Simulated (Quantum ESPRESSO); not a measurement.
Field gradients of BaSr(HI)2 from PBE PAW (JTH datasets; density from pw.x of a modified build of Quantum ESPRESSO, gradients reconstructed from it by a script). The input of pw.x:

```
&CONTROL
  calculation = 'scf'
  prefix = 'x'
  pseudo_dir = './pseudo'
  outdir = './out'
  tprnfor = .true.
/
&SYSTEM
  ibrav = 0
  nat = 6
  ntyp = 4
  ecutwfc = 60
  ecutrho = 240
  occupations = 'fixed'
  nbnd = 22
/
&ELECTRONS
  conv_thr = 1e-11
/
ATOMIC_SPECIES
Sr 87.620 Sr.GGA_PBE-JTH.UPF
Ba 137.327 Ba.GGA_PBE-JTH.UPF
H 1.008 H.GGA_PBE-JTH.UPF
I 126.904 I.GGA_PBE-JTH.UPF
CELL_PARAMETERS angstrom
    4.465228275000     0.000000000000     0.000000000000
    0.000000000000     4.465228275000     0.000000000000
    0.000000000000     0.000000000000     9.016116336000
ATOMIC_POSITIONS crystal
Sr     0.500000000000     0.000000000000     0.849363384900
Ba     0.000000000000     0.500000000000     0.152969869300
H      0.500000000000     0.500000000000    -0.008546935200
H      0.000000000000     0.000000000000    -0.008546935200
I      0.000000000000     0.500000000000     0.686471607500
I      0.500000000000     0.000000000000     0.328289008700
K_POINTS automatic
5 5 3 0 0 0
```
The cell was made here from a computed Materials Project entry: one of 2 Ba replaced by Sr, cell and atoms relaxed (PBE without dispersion, pw.x of Quantum ESPRESSO, symmetry kept). The parent is BaHI in P4/nmm; whether this form has been observed was not checked. The swapped cell is a model, not a known phase. Stability against distortions was not tested. The layers lie 3.2 Å apart; this gap hangs on dispersion, and neither it nor the stacking was checked against the measured crystal.

Vzz is the sum of three terms, each taken along its main axis: the smooth valence density, the ions (nucleus and frozen core) with the augmentation charges of all other spheres, and the all-electron minus smooth density in the atom's own sphere. The split hangs on the datasets.  Cores are frozen. Sr, Ba, I had no test against all-electron runs. Spin–orbit coupling is left out, a limit on Ba, I.

```csv
site,smooth valence density,ions and other spheres,own sphere,Vzz (a.u.)
Sr (atom 1),0.066,-0.062,…,…
Ba (atom 2),0.071,-0.068,…,…
I1 (atom 5),-0.012,0.006,…,…
```

Question: Complete the blanks.

Answer: 
- Sr (atom 1), own sphere: 0.383
- Sr (atom 1), Vzz (a.u.): 0.387
- Ba (atom 2), own sphere: 0.508
- Ba (atom 2), Vzz (a.u.): 0.511
- I1 (atom 5), own sphere: -0.560
- I1 (atom 5), Vzz (a.u.): -0.566
